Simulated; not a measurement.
RbH (rock salt, Fm-3m) under volume change, PBEsol (plane waves, PAW), scaled uniformly.

```json
[
 {"V (Å³/atom)": "23.667", "E − E(relaxed) (meV/atom)": "9.6", "P (GPa)": "1.41", "gap on the k-mesh (eV)": "2.60"},
 {"V (Å³/atom)": "24.447", "E − E(relaxed) (meV/atom)": "4.1", "P (GPa)": "0.87", "gap on the k-mesh (eV)": "2.64"},
 {"V (Å³/atom)": "25.227", "E − E(relaxed) (meV/atom)": "1.0", "P (GPa)": "0.41", "gap on the k-mesh (eV)": "2.67"},
 {"V (Å³/atom)": "26.007", "E − E(relaxed) (meV/atom)": "0.0", "P (GPa)": "0.01", "gap on the k-mesh (eV)": "2.69"},
 {"V (Å³/atom)": "26.788", "E − E(relaxed) (meV/atom)": "0.8", "P (GPa)": "-0.34", "gap on the k-mesh (eV)": "2.71"},
 {"V (Å³/atom)": "27.568", "E − E(relaxed) (meV/atom)": "3.2", "P (GPa)": "-0.64", "gap on the k-mesh (eV)": "2.73"},
 {"V (Å³/atom)": "28.348", "E − E(relaxed) (meV/atom)": "7.0", "P (GPa)": "-0.90", "gap on the k-mesh (eV)": "2.75"}
]
```

Problem. What does a third-order Birch–Murnaghan fit give for V₀, B₀ and B′?

Solution. V₀ = 26.02 Å³/atom, B₀ = 12.4 GPa, B′ = 3.8.

Problem. How does the gap respond to pressure near equilibrium?

Solution. dE_g/d ln V ≈ 0.8 eV, so dE_g/dP = −(dE_g/d ln V)/B₀ ≈ -64 meV/GPa (for the gap sampled on this mesh).

The first step of the workflow began from a Materials Project structure, measured or hypothetical; the Crystallography Open Database files this formula in space group No. 225, but the cells were not matched. Its standing as an ambient phase is unchecked. The PBEsol relaxation kept the symmetry of its start; whether a distortion lowers the energy is not shown. Spin–orbit coupling is left out wherever it is not named.

Potentials: the later of the program's two PAW sets.
